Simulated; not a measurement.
SrScO₂F:
```xyz
5
Lattice="4.0925 0.0000 0.0000 0.0000 4.0925 0.0000 0.0000 0.0000 4.0263" Properties=species:S:1:pos:R:3 pbc="T T T"
Sr     2.0463     2.0463     2.0131
Sc     0.0000     0.0000     0.0000
O      2.0463     0.0000     0.0000
O      0.0000     2.0463     0.0000
F      0.0000     0.0000     2.0131
```

Relaxed with PBEsol.

### Question
Give the optical modes at the zone centre with their infrared activity from DFPT, plane-wave PAW PBEsol.

### Answer
Transverse frequencies, without the LO–TO term; a row sums one degenerate level.

```tsv
ω (cm⁻¹)	degeneracy	IR ((D/Å)²/amu)	activity	symmetry
118i	1	0.00	IR-inactive	B2u
118i	1	9.42	IR	A2u
41	2	17.79	IR	Eu
136	2	0.74	IR	Eu
242	2	27.63	IR	Eu
270	1	5.04	IR	A2u
522	2	39.04	IR	Eu
592	1	7.92	IR	A2u
```

### Question
How high does the top mode go among those that the LO–TO term moves?

### Answer
715 cm⁻¹ for q along x, 715 cm⁻¹ for q along y, 670 cm⁻¹ for q along z.

Space group P4/mmm. The start of the workflow was typed in or built on a structure type; neither database checked (COD, Materials Project) lists it. Whether it is the stable phase at ambient conditions was not checked. The PBEsol relaxation kept the symmetry of its start. At this level the phase is dynamically unstable (imaginary phonons). No spin polarisation was allowed. The volume moved by -17 % from the start of the relaxation.

Potentials: the earlier of the program's two PAW sets. The files were generated under PBE; for other functionals the program regenerates the frozen cores, and for LDA and PBEsol the local potential too.
